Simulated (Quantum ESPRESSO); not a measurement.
# Quadrupole interaction in Si₂ClF₇ (changed cell)

```xyz
10
Lattice="5.8987 -0.0706 0.0706 -0.0706 5.8987 -0.0706 0.0706 -0.0706 5.8987" Properties=species:S:1:pos:R:3 pbc="T T T"
Si    -0.0951     0.0951    -0.0951
Cl     1.9261     3.9021     1.9261
F      0.8171     0.9940     0.8171
F      4.0030     1.8251     2.1897
F      2.1897     1.8251     4.0030
Si     3.0822     2.7459     3.0822
F      4.9670     0.8612     4.9670
F      4.0030     3.6384     4.0030
F      0.8171     5.0110     4.8341
F      4.8341     5.0110     0.8171
```
The cell was made here from a computed Materials Project entry: one of 8 F replaced by Cl, cell and atoms relaxed (PBE without dispersion, pw.x of a modified build of Quantum ESPRESSO, symmetry kept). The parent is SiF4 in I-43m; whether this form has been observed was not checked. The swapped cell is a model, not a known phase. Stability against distortions was not tested.

Principal values are ordered |Vxx| ≤ |Vyy| ≤ |Vzz|, η = (Vxx − Vyy)/Vzz, and C_Q = eQVzz/h is given by its size. Cores are frozen. Against all-electron runs on small test molecules, this scheme's |Vzz| missed by −3 to −9 % on Cl, −6 to +4 % (−29 % in KF) on F.

Quadrupole moments taken as inputs (sizes, barn, from the tables of PySCF and pymatgen): ³⁵Cl 0.0817.

What do the calculations give at each independent site (field gradients by the PAW reconstruction of the field gradient on a scalar-relativistic PBE ground state (Quantum ESPRESSO, JTH datasets), 25 Ha, k-mesh 4×4×4 through Γ)?


```tsv
site	site symmetry	Vzz (10²¹ V/m²)	η_Q	∣C_Q∣ (MHz)
Si1 (atom 1)	3m	under 0.2	–	–
Cl (atom 2)	3m	21.46	0.00	42.4 (³⁵Cl)
F1 (atoms 3, 9, 10)	m	11.86	0.03	–
F2 (atoms 4, 5, 8)	m	11.96	0.02	–
Si2 (atom 6)	3m	under 0.2	–	–
F3 (atom 7)	3m	11.97	0.00	–
```
